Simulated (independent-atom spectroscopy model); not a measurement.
# X-ray reflectivity of WO₃ / InP

Calculated: specular X-ray reflectivity by Parratt recursion with Névot-Croce roughness and Henke factors; no beam divergence or background; θ is the grazing angle of incidence, not 2θ. Photon energy 8047.8 eV; layers from the top.

```
layer  density (g/cm³)  thickness (nm)  roughness of its top (nm)
  WO₃             6.53            2.54                        0.2
  InP             4.81       substrate                       0.44
```

```tsv
θ (°)	log₁₀ R
0.1	-0.02
0.15	-0.03
0.2	-0.05
0.25	-0.09
0.3	-0.31
0.35	-0.90
0.4	-1.24
0.45	-1.49
0.5	-1.69
0.55	-1.87
0.6	-2.02
0.65	-2.16
0.7	-2.29
0.75	-2.42
0.8	-2.53
0.85	-2.65
0.9	-2.76
0.95	-2.86
1	-2.97
1.05	-3.07
1.1	-3.18
1.15	-3.28
1.2	-3.38
1.25	-3.48
1.3	-3.58
1.35	-3.68
1.4	-3.77
1.45	-3.86
1.5	-3.95
1.55	-4.03
1.6	-4.10
1.65	-4.17
1.7	-4.23
1.75	-4.29
1.8	-4.34
1.85	-4.39
1.9	-4.43
1.95	-4.46
2	-4.50
2.05	-4.53
2.1	-4.57
2.15	-4.60
2.2	-4.63
2.25	-4.67
2.3	-4.70
2.35	-4.74
2.4	-4.78
2.45	-4.82
2.5	-4.86
2.55	-4.90
```

The reflectivity stays below one half from 0.3° on. Away from its ends the grid shows no minima deeper than 0.02 in log₁₀ R, and log₁₀ R is -4.9 at 2.55°.
